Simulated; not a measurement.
ScBRh$_{3}$:
Space group Pm-3m (No. 221); a = 4.070 Å, b = 4.070 Å, c = 4.070 Å, α = 90.00°, β = 90.00°, γ = 90.00°

```tsv
atom	site	symmetry	x	y	z
Sc	1a	m-3m	0.0000	0.0000	0.0000
Rh	3c	4/mm.m	0.0000	0.5000	0.5000
B	1b	m-3m	0.5000	0.5000	0.5000
```

Relaxed with PBEsol.

Task: Decompose the optical modes at the zone centre into irreducible representations, and say which are infrared and Raman allowed.

Result: Point group m-3m: Γ_opt = 3T1u + T2u. Infrared: T1u. Raman: none.

Task: Assign frequencies (DFPT, the unnamed program at the PBEsol level (PAW)).

Result: T1u 132, T2u 141, T1u 189, T1u 597 cm⁻¹.

The workflow started from an entry of the Crystallography Open Database (COD). Whether it is the stable phase at ambient conditions was not checked. The PBEsol relaxation kept the symmetry of its start; of distortions, only those at the zone centre were tested. The run is not spin-polarised. As this level gives no gap, phonon frequencies hold no LO–TO term and depend on the k-mesh and smearing (Fermi–Dirac, 0.1 eV here).

Potentials: the later of the program's two PAW sets.
